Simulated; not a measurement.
With DFT-PBEsol with PAW potentials, AlIr in the rock salt structure (Fm-3m) relaxes to a = 4.999 Å. Al has 6 nearest neighbours from 2.50 Å (octahedral). Its formation energy from the elements is 0.040 eV/atom, with no fitted shifts.

Electronic character without spin–orbit coupling: metallic (no gap). Gap from PBEsol with spin–orbit coupling: about 0.13 eV on the mesh and path.

The bulk modulus is 168 GPa. The relaxed-ion elastic constants in GPa are C11 = 345, C12 = 78.7, C44 = -87.9. The highest mode at Γ lies at 278 cm^-1.

The start of the workflow was typed in or built on a structure type; neither database checked (COD, Materials Project) lists it. It is a hypothetical structure: real AlIr has the CsCl structure. The PBEsol relaxation kept the symmetry of its start. At this level the phase is mechanically unstable. The run is not spin-polarised. As this level gives no gap, shear constants depend on the k-mesh and smearing (Fermi–Dirac, 0.1 eV here). As this level gives no gap, phonon frequencies hold no LO–TO term and depend on the k-mesh and smearing (Fermi–Dirac, 0.1 eV here). The references are the lowest solids computed at this level, not always the standard phases. Spin–orbit coupling is left out wherever it is not named.

Potentials: the earlier of the program's two PAW sets. The files were generated under PBE; for other functionals the program regenerates the frozen cores, and for LDA and PBEsol the local potential too.
